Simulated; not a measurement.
A run. Input:

Input:
```yaml
crystal:
  lattice:
    - [3.9943086988, 0.0, 0.0]
    - [-1.9971543494, 3.4591728038, 0.0]
    - [0.0, 0.0, 13.1042047353]
  atoms:
    - { symbol: Ga, position: [0.6666666667, 0.3333333333, 0.9998720922] }
    - { symbol: As, position: [0.6666666667, 0.3333333333, 0.1877586792] }
    - { symbol: Ga, position: [0.0, 0.0, 0.2503788181] }
    - { symbol: As, position: [0.0, 0.0, 0.4369904104] }
    - { symbol: Ga, position: [0.3333333333, 0.6666666667, 0.4998720922] }
    - { symbol: As, position: [0.3333333333, 0.6666666667, 0.6877586792] }
    - { symbol: Ga, position: [0.0, 0.0, 0.7503788181] }
    - { symbol: As, position: [0.0, 0.0, 0.9369904104] }
kpoints:
  mp_grid: { grid: [8, 8, 2] }
  band_path:
    path:
      - [[0.0, 0.0, 0.0], [0.5, 0.0, 0.0], [0.3333333333, 0.3333333333, 0.0], [0.0, 0.0, 0.0], [0.0, 0.0, 0.5], [0.5, 0.0, 0.5], [0.3333333333, 0.3333333333, 0.5], [0.0, 0.0, 0.5]]  # Γ-M-K-Γ-A-L-H-A
      - [[0.5, 0.0, 0.5], [0.5, 0.0, 0.0]]  # L-M
      - [[0.3333333333, 0.3333333333, 0.5], [0.3333333333, 0.3333333333, 0.0]]  # H-K
      - [VBM, CBM]
    npoints: 12
basis: { xc_grid: 2 }
hamiltonian:
  xc: pbesol
  pseudopotentials: { kind: paw }
scf:
  n_extra_bands: 16
  convergence: { dr2_threshold: 0.0000000001 }
  occupations: { method: fixed }
checkpoint: { write: static.run }
output:
  forces: true
  stress: true
  eigenvalues: true
  cutoff_correction: 700 eV
  dos:
    e_range: [-15.0, 12.0]
    de: 0.05
    nscf_kmesh: { grid: [12, 12, 4] }
    projected: { site_lists: { cell: [As, Ga] } }
```

Output (shortened):

```
Pseudopotential: Ga, paw, valence charge 13
Pseudopotential: As, paw, valence charge 15
Functional definition: PBEsol
Crystal: 8 atoms, lattice volume = 181.061 Å³
Basis set: ecut = 420 eV, 3547 PW (Γ), exchange–correlation on 54×54×180 points (8 copies of the dense FFT grid, shifted against one another)
Bands: 72, of which v1, the nominal top of the filled ones, is band 56 counted from 1 (55 counted from 0)
Symmetry: 12 space group operations
Space group: P63mc (ITA 186), of the structure as read, at distance tolerance 5.7e-5 Å
k-points: 20 of 128
SCF iter   1: F=—  HF=-34227.402704 eV  |F-HF|=—  |Δ(HF+E_count)|=         —  Δρ=3.20e-3  dr2=3.01e-2  ethr=1.77e-3  ⟨swp⟩=4.6  Hψ=4341  notcnv=0  defer=267
preconditioner: auto → Resta (q_TF=auto, 2.518 Å⁻¹)
SCF iter   2: F=—  HF=-34227.389336 eV  |F-HF|=—  |Δ(HF+E_count)|=   1.34e-2  Δρ=1.59e-3  dr2=7.11e-3  ethr=2.69e-5  ⟨swp⟩=3.0  Hψ=2822  notcnv=0  defer=280
SCF iter   3: F=—  HF=-34227.388425 eV  |F-HF|=—  |Δ(HF+E_count)|=   9.11e-4  Δρ=5.26e-4  dr2=8.21e-4  ethr=6.35e-6  ⟨swp⟩=3.0  Hψ=1988  notcnv=0  defer=280
SCF iter   4: F=—  HF=-34227.388516 eV  |F-HF|=—  |Δ(HF+E_count)|=   9.08e-5  Δρ=2.29e-4  dr2=1.43e-4  ethr=7.33e-7  ⟨swp⟩=2.0  Hψ=1988  notcnv=0  defer=280
SCF iter   5: F=—  HF=-34227.388502 eV  |F-HF|=—  |Δ(HF+E_count)|=   1.38e-5  Δρ=1.16e-4  dr2=2.21e-5  ethr=1.27e-7  ⟨swp⟩=2.0  Hψ=1948  notcnv=0  defer=212
SCF iter   6: F=—  HF=-34227.388516 eV  |F-HF|=—  |Δ(HF+E_count)|=   1.40e-5  Δρ=2.28e-5  dr2=9.05e-7  ethr=1.97e-8  ⟨swp⟩=2.0  Hψ=1948  notcnv=0  defer=212
SCF iter   7: F=—  HF=-34227.388518 eV  |F-HF|=—  |Δ(HF+E_count)|=   2.63e-6  Δρ=5.81e-6  dr2=6.62e-8  ethr=8.08e-10  ⟨swp⟩=2.0  Hψ=2348  notcnv=0  defer=212
SCF iter   8: F=—  HF=-34227.388519 eV  |F-HF|=—  |Δ(HF+E_count)|=   6.20e-8  Δρ=1.67e-6  dr2=8.18e-9  ethr=5.91e-11  ⟨swp⟩=2.0  Hψ=2348  notcnv=0  defer=212
SCF iter  12: F=-34227.388519 eV  HF=-34227.388519 eV  |F-HF|=1.46e-11  |Δ(HF+E_count)|=  5.09e-11  Δρ=6.62e-8  dr2=7.61e-12  ethr=1.00e-12  ⟨swp⟩=4.0  Hψ=4657  notcnv=0
SCF 1 converged in 12 iterations: F = -34227.388519 eV  dr2 = 7.61e-12
NSCF: frozen V_eff on 28 k-points
NSCF: frozen V_eff on 28 k-points
NSCF: frozen V_eff on 28 k-points
NSCF: frozen V_eff on 8 k-points
NSCF: frozen V_eff on 3 k-points
NSCF: frozen V_eff on 3 k-points
NSCF: frozen V_eff on 3 k-points
NSCF: frozen V_eff on 3 k-points
NSCF: frozen V_eff on 3 k-points
NSCF: frozen V_eff on 3 k-points
NSCF: frozen V_eff on 124 k-points
NSCF: frozen V_eff on 57 k-points
SCF converged after 12 iterations
Free energy (F): -34227.388519 eV
Harris-Foulkes:  -34227.388519 eV  (|F-HF|=1.46e-11)
Internal energy: -34227.388519 eV  (E = F + TS)
E sigma→0 (E₀):  -34227.388519 eV
Estimated correction to a cutoff of 700 eV: -0.008787 eV
Fermi energy:    8.071851 eV
--- Per-component energies (eV) ---
  E_band       = -1267.572642
  E_kinetic    = 877.496426
  E_local      = -15701.511281  (includes V_loc(G=0)·N_el)
  E_nonlocal   = -968.990992
  E_hartree    = 7898.896330
  E_xc         = -588.855087
  E_vxc        = -549.592357  (∫ρ·V_xc dr)
  E_paw        = -14971.231325  (= ΣΔE_a)
  E_vpaw       = -722.766479  (= ΣTr[D̂ρ^β])
  E_aug_tail   = -0.000505  (compensation charges beyond the density's cutoff)
  E_ewald      = -10780.509710
  E_core_change = 7.317626  (= ΣΔE_core)
  E_smearing   =  0.000000  (= −TS)
  E_closure    = 0.000000  (closes the sum)
  Σ components = -34227.388519   (vs F -34227.388519, Δ=0.00e0)
  [band-id]    e_kinetic+e_local+e_nonlocal+2·e_hartree+e_vxc+e_vpaw+e_augmentation_tail = -1267.572528   (vs E_band -1267.572642, Δ=1.15e-4)
--- Forces (eV/Å), atoms counted from 1 ---
  atom   1  Ga     0.00000000     0.00000000    -0.00065793
  atom   2  As     0.00000000     0.00000000     0.00068721
  atom   3  Ga     0.00000000     0.00000000    -0.00077454
  atom   4  As     0.00000000     0.00000000     0.00074533
  atom   5  Ga     0.00000000     0.00000000    -0.00065793
  atom   6  As     0.00000000     0.00000000     0.00068721
  atom   7  Ga     0.00000000     0.00000000    -0.00077454
  atom   8  As     0.00000000     0.00000000     0.00074533
  max |Σ_I F_I| component: 1.25e-7 eV/Å
--- Stress (GPa, compression-positive) ---
       -0.000821       0.000000       0.000000
        0.000000      -0.000821       0.000000
        0.000000       0.000000       0.001060
  P = ⅓ Tr σ = -0.0002 GPa (-0.002 kbar)
--- Band table (eV; the first three rows and the last of 20) ---
  k-point 0: bands = ["-27.1492", "-27.1492", "-27.1465", "-27.1465", "-27.1465", "-27.1465", "-27.1379", "-27.1379", "-27.1375", "-27.1375", "-27.1375", "-27.1375", "-27.1363", "-27.1363", "-27.1363", "-27.1363", "-27.1270", "-27.1270", "-27.1270", …
  k-point 1: bands = ["-27.1492", "-27.1492", "-27.1465", "-27.1465", "-27.1465", "-27.1465", "-27.1379", "-27.1379", "-27.1375", "-27.1375", "-27.1375", "-27.1375", "-27.1363", "-27.1363", "-27.1363", "-27.1363", "-27.1270", "-27.1270", "-27.1270", …
  k-point 2: bands = ["-27.1491", "-27.1491", "-27.1465", "-27.1465", "-27.1464", "-27.1464", "-27.1379", "-27.1378", "-27.1376", "-27.1375", "-27.1375", "-27.1374", "-27.1363", "-27.1363", "-27.1362", "-27.1361", "-27.1270", "-27.1270", "-27.1269", …
  k-point 19: bands = ["-27.1484", "-27.1484", "-27.1465", "-27.1465", "-27.1460", "-27.1460", "-27.1375", "-27.1375", "-27.1372", "-27.1372", "-27.1370", "-27.1370", "-27.1362", "-27.1362", "-27.1358", "-27.1358", "-27.1269", "-27.1269", "-27.1266", …
```

Cost: roughly 2.4 core-minutes on shared cores.

Space group P6_3mc. The start of the workflow was typed in or built on a structure type; the Crystallography Open Database copy checked does not list it. It is not the phase usual at ambient conditions (space group No. 216). The cell was relaxed with PBEsol under the symmetry of its start; of distortions, only those at the zone centre were tested. Spin–orbit coupling is left out wherever it is not named.

Potentials: the later of the program's two PAW sets.

The program is a plane-wave DFT code.
